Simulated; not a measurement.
Task: PbF$_{4}$ in space group I4/mmm (No. 139; F on 4e, F on 4c, Pb on 2a) is relaxed with plane-wave PAW PBE. What lattice parameters of the conventional cell result?

Result: a = 4.378 Å, c = 8.915 Å.

Task: Give the free coordinates with the occupied sites.

Result: In one choice of origin and axes:

```tsv
atom	site	symmetry	x	y	z
F	4e	4mm	0.0000	0.0000	0.2230
F	4c	mmm.	0.0000	0.5000	0.0000
Pb	2a	4/mmm	0.0000	0.0000	0.0000
```

Task: Is it a metal or does it have a gap at this level?

Result: A gap of 2.04 eV, indirect.

The workflow started from an entry of the Crystallography Open Database (COD). Its standing as an ambient phase is unchecked. The cell was relaxed with PBE under the symmetry of its start; its stability against distortions is not shown here. The volume lies over 15 % above that of the usual cell of this phase: another minimum, or an error of the functional. A crystal of weakly bound layers computed without a dispersion correction: the cell and the soft elastic constants depend strongly on that. Scalar-relativistic: spin–orbit coupling is off unless named, which matters more the heavier the elements.

Potentials: the later of the program's two PAW sets.
